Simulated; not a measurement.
**Ba, first-principles data**

Ba:
```
Ba
1.0
    0.00000     3.57551     3.58885
    2.53714     0.00000     3.58885
    2.53714     3.57551     0.00000
Ba
1
Cartesian
  2.53714   3.57551   3.58885
```

Space group Fmmm (No. 69), nearly bcc (W type); conventional cell a = 5.074 Å, b = 7.151 Å, c = 7.178 Å, α = 90.00°, β = 90.00°, γ = 90.00°.

Method: DFT-r²SCAN with PAW potentials. Geometry: relaxed at this level of theory. Other levels are named where they apply.

### Cell and energy

| Quantity | Result |
|---|---|
| Volume per atom | 65.11 Å³ |
| Density | 3.50 g/cm³ |

### Electronic structure

| Item | Value |
|---|---|
| Electronic character | metallic (no gap) |
| Density of states at the Fermi level | 1.1 states/eV per atom (mean over ±0.08 eV) |
| Gap with spin–orbit coupling | none (metallic) |

### Mechanics

| Item | Result |
|---|---|
| Bulk modulus (Birch–Murnaghan fit) | 8.7 GPa |
| Pressure derivative B′ | 2.6 |
| Elastic constants (relaxed ions, GPa) | C11 = 12.4, C22 = 18.3, C33 = 18.4, C12 = 6.4, C13 = 6.2, C23 = 0.4, C44 = 3.1, C55 = 8.9, C66 = 9.1 |
| Mechanical stability | stable (all eigenvalues of C positive) |
| Hill bulk and shear moduli | 8.3 and 5.9 GPa |
| Young's modulus | 14.3 GPa |
| Poisson's ratio | 0.22 |
| Debye temperature from the elastic constants | 106 K |

The cell lies within 0.08 Å of space group Im-3m (bcc (W type)), so the lower symmetry may be a remainder of the relaxation. Symmetry was held in the r²SCAN relaxation. As this level gives no gap, shear constants depend on the k-mesh and smearing (Fermi–Dirac, 0.1 eV here). Axis ratios of metals converge slowly with the k-mesh, so a and c are less sure than the volume. Spin–orbit coupling is left out wherever it is not named.

Potentials: the later of the program's two PAW sets.
